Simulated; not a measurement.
**From formation energies to a reaction energy: Y2AlN3**

Theory: DFT PBE, scalar-relativistic, plane waves, PAW. All cells share a 420 eV cutoff and Γ-centred k meshes spaced at most about 0.3 Å⁻¹ (2π included). No spin polarisation.

Energies over the elements count from the elements' standard structures at the same level (N₂ as a molecule), with no fitted energy shifts.

These are static total energies at zero pressure.

A trial structure of Y2AlN3 (reached from: random cell; relaxed: space group P321 (No. 150), a = 5.583 Å, c = 3.207 Å) has a formation energy of -1.188 eV/atom. At its composition the lowest mixture among the elements and 9 reference phases computed alike (others may be missing) consists of these:

```json
{"phase": "AlN (P6_3mc)", "source": "COD", "ΔE_f (eV/atom)": "-1.368"}
{"phase": "YN (Fm-3m)", "source": "textbook type", "ΔE_f (eV/atom)": "-1.699"}
```

Q: Write the balanced decomposition and find its energy per atom, per formula unit and per mole of formula units.

A: Balancing Y, Al and N gives Y2AlN3 → AlN + 2 YN. The left side holds 6 atoms, and the products take 2/6 (AlN) and 4/6 (YN) of them. The mixture therefore lies at 2/6 × (-1.368) + 4/6 × (-1.699) = -1.589 eV/atom. The reaction energy is -1.589 − (-1.188) = -0.401 eV/atom. Times 6 atoms that is -2.406 eV per Y2AlN3, and times 96.485 it is -232 kJ per mole of Y2AlN3. Decomposition is downhill, so the trial structure is unstable against this mixture.
